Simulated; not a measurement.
hypothetical SiGe (wurtzite)

```xyz
4
Lattice="3.9005 0.0000 0.0000 -1.9503 3.3780 0.0000 0.0000 0.0000 6.4439" Properties=species:S:1:pos:R:3 pbc="T T T"
Ge     1.9503     1.1260     6.4415
Ge     0.0000     2.2520     3.2196
Si     1.9503     1.1260     4.0311
Si     0.0000     2.2520     0.8092
```

The relaxed cell is deformed in two ways at once: its volume V is scaled, and at that volume it is stretched along z (the c axis of the conventional cell) so that c/a changes. Fractional atomic positions are held.

Method: PBEsol (plane waves to 420 eV, PAW, scalar-relativistic). k mesh 10×10×5 (Γ-centred), Fermi-Dirac smearing 0.05 eV. Stress and pressure are positive under compression. As the atoms are clamped, bonds stretch with the cell, which overstates energies and stresses. SiGe was placed on the wurtzite prototype; in this space group it isn't among the measured cells at hand, so it is a hypothetical phase, unless it forms under other conditions. SiGe was relaxed with its symmetry unable to fall.

Problem. Estimate the P (GPa) for all points of the grid V/V₀ = 0.960, 0.980, 1.000, 1.020, 1.040 by (c/a)/(c/a)₀ = 0.960, 0.980, 1.000, 1.020, 1.040.

Solution. P (GPa), with V/V₀ across and (c/a)/(c/a)₀ down:

```tsv
(c/a)/(c/a)₀ \ V/V₀	0.960	0.980	1.000	1.020	1.040
0.960	3.9	2.0	0.3	-1.3	-2.7
0.980	3.7	1.8	0.1	-1.5	-2.8
1.000	3.6	1.7	0.0	-1.5	-2.9
1.020	3.7	1.8	0.0	-1.5	-2.9
1.040	3.8	1.9	0.2	-1.4	-2.7
```

(A scan under strain: stresses follow from slopes of the energy per volume, elastic moduli from its curvatures.)
